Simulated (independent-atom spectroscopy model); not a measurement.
X-ray reflectivity of Al / SnO₂ / InP / Sc / Si

Model calculation of the specular X-ray reflectivity by Parratt recursion with Névot-Croce roughness and Henke factors; no beam divergence or background; θ is the grazing angle of incidence, not 2θ. Photon energy 10000 eV; layers from the top.

| layer | density (g/cm³) | thickness (nm) | roughness of its top (nm) |
| --- | --- | --- | --- |
| Al | 2.38 | 4.92 | 0.73 |
| SnO₂ | 6.69 | 4.52 | 0.71 |
| InP | 4.78 | 11.8 | 0.41 |
| Sc | 2.59 | 14.5 | 0.83 |
| Si | 2.33 | substrate | 0.7 |

(θ (°), log₁₀ R): (0.070, -0.01), (0.090, -0.01), (0.110, -0.01), (0.130, -0.02), (0.150, -0.02), (0.170, -0.03), (0.190, -0.04), (0.210, -0.07), (0.230, -0.12), (0.250, -0.24), (0.270, -0.48), (0.290, -0.87), (0.310, -1.30), (0.330, -1.41), (0.350, -1.40), (0.370, -1.46), (0.390, -1.59), (0.410, -1.76), (0.430, -1.94), (0.450, -2.12), (0.470, -2.30), (0.490, -2.49), (0.510, -2.64), (0.530, -2.64), (0.550, -2.52), (0.570, -2.42), (0.590, -2.38), (0.610, -2.41), (0.630, -2.50), (0.650, -2.65), (0.670, -2.85), (0.690, -3.10), (0.710, -3.38), (0.730, -3.55), (0.750, -3.52), (0.770, -3.46), (0.790, -3.47), (0.810, -3.60), (0.830, -3.85), (0.850, -4.19), (0.870, -4.40), (0.890, -4.28), (0.910, -4.09), (0.930, -3.95), (0.950, -3.88), (0.970, -3.88), (0.990, -3.95), (1.010, -4.08), (1.030, -4.28), (1.050, -4.52), (1.070, -4.73), (1.090, -4.84), (1.110, -4.85), (1.130, -4.82), (1.150, -4.75), (1.170, -4.68), (1.190, -4.59), (1.210, -4.52), (1.230, -4.48), (1.250, -4.49)

The reflectivity stays below one half from 0.27° on. Away from its ends the grid shows 4 minima deeper than 0.02 in log₁₀ R, and log₁₀ R is -4.5 at 1.25°.
